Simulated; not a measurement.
## SbPt: reading a single point

```yaml
crystal:
  lattice:
    - [2.05811, 3.56476, 0.00000]
    - [-2.05811, 3.56476, 0.00000]
    - [0.00000, 0.00000, 5.45376]
  atoms:
    - { symbol: Pt, position: [0.00000, 0.00000, 0.00000] }
    - { symbol: Pt, position: [0.00000, 0.00000, 0.50000] }
    - { symbol: Sb, position: [0.33333, 0.33333, 0.25000] }
    - { symbol: Sb, position: [0.66667, 0.66667, 0.75000] }
```

Level: PBE, no spin polarisation; 420 eV; 9×9×6 Γ-centred mesh; fermi-dirac occupations (width 0.1 eV); the program, fixed geometry.

Question: What do density and ELF say about some of the short contacts?

Answer: Pt–Pt at 2.73 Å: least valence density 0.41 e/Å³ and ELF 0.30 there. These are pseudo-fields; inside the PAW spheres they differ from the all-electron ones.

Question: Give the Bader charges.

Answer: Bader charges in e: Sb +0.73, Pt -0.73. In the mean Sb gives up most and Pt takes most.

Question: What happens at the Fermi level?

Answer: It is a metal, with about 1.8 states/eV a cell as the mean within 0.25 eV of the Fermi level, mostly Sb p (43 %) and Pt d (39 %).

Question: What does the stress say?

Answer: The pressure is 10.4 GPa (compression positive), so with the atoms held at these fractions the cell would first expand.

Question: What is the formation energy?

Answer: -0.36 eV an atom against the elements' usual phases (free molecules for gases, crystals otherwise, with no correction for O₂ or N₂), so it is bound against them; other compounds may still compete. Relaxing would lower it.

Origin: a database entry at a rescaled volume. Caveats: atoms or cell far from equilibrium.

Time and hardware: the run behind this (4 atoms in its input) took 35 s of wall time on one thread (processor not recorded). The program was a development build.
